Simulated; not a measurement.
**What DFT gives for TaNi₃**

```xyz
4
Lattice="0.0000 3.6144 0.0000 3.6144 0.0000 0.0000 1.8072 1.8072 -3.7145" Properties=species:S:1:pos:R:3 pbc="T T T"
Ni    1.8072    3.6144   -1.8573
Ni    3.6144    1.8072   -1.8573
Ta    0.0000    0.0000    0.0000
Ni    1.8072    1.8072    0.0000
```

Method: PBE, no spin polarisation; PAW, plane waves to 420 eV, 8×8×8 Γ-centred mesh, methfessel-paxton occupations (width 0.0305 eV), atoms fixed.

(1) Describe some of the short contacts.

(2) How is the charge shared?

(3) Are the atoms at rest?

(4) What is the formation energy?

(5) What does the stress say?

(6) Is there a gap?

Origin: a database entry at a rescaled volume. Caveats: no spin polarisation, so a magnetic state may lie lower.

Results:

(1) Ni–Ni at 2.56 Å: least valence density 0.31 e/Å³ and ELF 0.29 there. Ta–Ni at 2.56 Å: least valence density 0.36 e/Å³ and ELF 0.23 there. Both are smooth PAW fields, read partly inside the augmentation spheres.

(2) Bader charges in e: Ta +1.22, Ni -0.41. In the mean Ta gives up most and Ni takes most.

(3) The forces vanish by the symmetry of the sites.

(4) -0.36 eV an atom against the elements' usual phases (free molecules for gases, crystals otherwise, with no correction for O₂ or N₂), so it is bound against them; other compounds may still compete. Relaxing would lower it.

(5) The pressure is 4.8 GPa (compression positive), so with the atoms held at these fractions the cell would first expand.

(6) It is a metal, with about 1.8 states/eV a cell as the mean within 0.25 eV of the Fermi level, mostly Ni d (56 %) and Ta d (25 %).

Time and hardware: the run behind this (4 atoms in its input) took 46 s of wall time on one thread (processor not recorded). The program was a development build.
